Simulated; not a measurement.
## Formation energy of PaSb in the zincblende structure

Method: PBE, scalar-relativistic; collinear spin; PAW, 420 eV, Γ-centred 10×10×10 mesh, 0.05 eV Gaussian smearing; PAW files: the program's generated set soft_2.

This is a trial structure: such lanthanide and actinide compounds mostly take the rock-salt structure.

It takes space group F-43m (No. 216, cubic). The conventional cell has a = 7.015 Å, b = 7.015 Å, c = 7.015 Å, α = 90.00°, β = 90.00°, γ = 90.00°. Around Pa (site symmetry -43m) lie 4 Sb at 3.04 Å. Sb (site symmetry -43m) has 4 Pa at 3.04 Å as nearest neighbours. (Shells end 15 % past the nearest neighbour.)

The elements were computed in their standard states with the same datasets, cutoff and functional (metals past bismuth relaxed, though not below 94.5 % of their measured volumes, the rest of the way estimated from pressure and bulk modulus). The compound's run is ferromagnetic, with site spin moments Pa 1.39 μB. Absolute energies hang on the potentials; compare differences alone.

Energy of the relaxed cell (2 atoms, smearing extrapolated to zero): -20131.269 eV. Elements, in eV/atom: Pa -13647.811, Sb -6484.489.

What is the formation energy?

[-20131.269 − (1 × -13647.811 + 1 × -6484.489)] / 2 = 0.52 eV/atom, or 50 kJ per mole of atoms.

The value is for 0 K, without zero-point energy. A positive value means that this structure is unstable even against the elements at this level.

No spin–orbit coupling, a notable omission for heavy elements. The run wasn't fully tested for a lower electronic state. Site moments are of spin, integrated over atomic spheres.

Timing: 8 of the runs behind this (inputs of 2 atoms) took 16 s to 2.8 min of wall time each (median 20 s), on 2 threads (processor not recorded). The program was a development build.
